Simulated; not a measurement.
**Elastic constants of NaBi: input and output**

Theory: DFT PBEsol, scalar-relativistic, plane waves, PAW.

Launched with:
```bash
dft run input.yaml --threads 1 --pin off --max-ram 4096MiB --backend cpu --events-out ev --progress --plain --runs-dir out
```

Input (bare energies are in eV):
```yaml
crystal:
  lattice:
    - [3.377671741, 0.0, 0.0]
    - [0.0, 3.377671741, 0.0]
    - [0.0, 0.0, 4.8803738164]
  atoms:
    - { symbol: Na, position: [0.5, 0.5, 0.5] }
    - { symbol: Bi, position: [0.0, 0.0, 0.0] }
basis:
  ecutwfc: 420
kpoints:
  mp_grid: { grid: [12, 12, 10] }
hamiltonian:
  xc: pbesol
scf:
  occupations: { method: fermi_dirac, width: 0.15 }
output:
  forces: true
  stress: true
  eigenvalues: true
elastic:
  mode: relaxed_ion
  amplitude: 0.005
```

From the output:
```
--- Elastic constants: 4 strain directions × 4 members + reference (group order 16) ---
  dense FFT box of the reference and of every strained cell: 24×24×36
  strains applied: 11, 33, 23, 12; error gains: componentwise 1.00 (the most a stress slope's error grows in a printed constant), spectral 1.41 (1 for all six strains in a standard setting)
  C = ∂σ_k/∂η_j (tension-positive GPa; Voigt order 11 22 33 23 13 12):
        73.032     16.135     15.853      0.000      0.000     -0.000
        16.135     73.032     15.853      0.000      0.000     -0.000
        15.844     15.844     49.763      0.000      0.000     -0.000
         0.000      0.000      0.000     11.751      0.000      0.000
         0.000      0.000      0.000      0.000     11.751      0.000
        -0.000     -0.000     -0.000      0.000      0.000      8.614
  reference stress σ⁰ (GPa):      0.005      0.005      0.006     -0.000     -0.000     -0.000
  C* (energy form; C + prestress term) asymmetry max|C*_kj − C*_jk| = 7.562e-3 GPa — a small one proves nothing (zero by symmetry where the batch's group is 432, −43m or m−3m); a large one is finite-difference/SCF noise where every solve ...
  moduli (Voigt/Reuss/Hill, GPa): K = 32.39/31.40/31.90   G = 16.29/13.48/14.89   E = 38.65   ν = 0.298
  mechanically stable: yes (min eigenvalue of sym C = 8.61 GPa)
  strain η (Voigt 11):  stress-route row diagonal C_11 = 73.03 GPa, energy-path curvature d²(F+E_count+ΔE)/dδ²/Ω₀ = 73.04 GPa
    cells at ±δ against ±2δ: C11 73.08 and 73.24 GPa, apart by 0.22 % of the column's largest entry
         δ    σ_11 (GPa) F (eV) n_scf n_hpsi n_pw
    -1.000e-2      -0.7782      -13718.5403875      10  107552   1098   relax 0 steps, max|allowed force component| 2.52e-29 eV/Å
    -5.000e-3      -0.3733      -13718.5413846       6   93245   1104   relax 0 steps, max|allowed force component| 6.26e-30 eV/Å
     5.000e-3       0.3576      -13718.5413818       7   97009   1120   relax 0 steps, max|allowed force component| 2.47e-32 eV/Å
     1.000e-2       0.6867      -13718.5404724       9  101506   1128   relax 0 steps, max|allowed force component| 6.34e-30 eV/Å
  strain η (Voigt 33):  stress-route row diagonal C_33 = 49.76 GPa, energy-path curvature d²(F+E_count+ΔE)/dδ²/Ω₀ = 49.82 GPa
    cells at ±δ against ±2δ: C33 49.75 and 49.71 GPa, apart by 0.08 % of the column's largest entry
         δ    σ_33 (GPa) F (eV) n_scf n_hpsi n_pw
    -1.000e-2      -0.5019      -13718.5408462      10   62255   1100   relax 0 steps, max|allowed force component| 2.56e-29 eV/Å
    -5.000e-3      -0.2453      -13718.5414941       6   51753   1104   relax 0 steps, max|allowed force component| 1.57e-29 eV/Å
     5.000e-3       0.2522      -13718.5414764       7   56334   1116   relax 0 steps, max|allowed force component| 2.16e-28 eV/Å
     1.000e-2       0.4923      -13718.5408295       9   56428   1116   relax 0 steps, max|allowed force component| 2.18e-28 eV/Å
  strain η (Voigt 23):  stress-route row diagonal C_44 = 11.75 GPa, energy-path curvature d²(F+E_count+ΔE)/dδ²/Ω₀ = 11.79 GPa
    cells at ±δ against ±2δ: C44 11.75 and 11.76 GPa, apart by 0.03 % of the column's largest entry
         δ    σ_23 (GPa) F (eV) n_scf n_hpsi n_pw
    -1.000e-2      -0.1176      -13718.5414972       9  149771   1108   relax 0 steps, max|allowed force component| 4.50e-29 eV/Å
    -5.000e-3      -0.0588      -13718.5416501       6  152415   1109   relax 0 steps, max|allowed force component| 0.00e0 eV/Å
     5.000e-3       0.0588      -13718.5416501       6  150256   1109   relax 0 steps, max|allowed force component| 0.00e0 eV/Å
     1.000e-2       0.1176      -13718.5414972       8  134107   1108   relax 0 steps, max|allowed force component| 2.55e-29 eV/Å
  strain η (Voigt 12):  stress-route row diagonal C_66 = 8.61 GPa, energy-path curvature d²(F+E_count+ΔE)/dδ²/Ω₀ = 8.65 GPa
    cells at ±δ against ±2δ: C66 8.61 and 8.61 GPa, apart by 0.02 % of the column's largest entry
         δ    σ_12 (GPa) F (eV) n_scf n_hpsi n_pw
    -1.000e-2      -0.0861      -13718.5415520       9   98954   1108   relax 0 steps, max|allowed force component| 7.69e-29 eV/Å
    -5.000e-3      -0.0431      -13718.5416634       7   81671   1108   relax 0 steps, max|allowed force component| 6.31e-30 eV/Å
     5.000e-3       0.0431      -13718.5416634       7   80413   1108   relax 0 steps, max|allowed force component| 6.31e-30 eV/Å
     1.000e-2       0.0861      -13718.5415520       8   77439   1108   relax 0 steps, max|allowed force component| 2.64e-29 eV/Å
```

The run took 2.2 min on 1 thread of Intel(R) Xeon(R) 6975P-C (Granite Rapids), with other jobs on the host, peak memory 0.69 GiB.

In a metal, frequencies and elastic constants depend on the k mesh and the smearing, soft modes and shear constants most. Spin–orbit coupling is left out, which can shift energies with elements as heavy as these.

The least eigenvalue is 8.6 GPa; in a metal on this mesh the verdict on stability isn't firm within about 20 GPa or a tenth of the bulk modulus.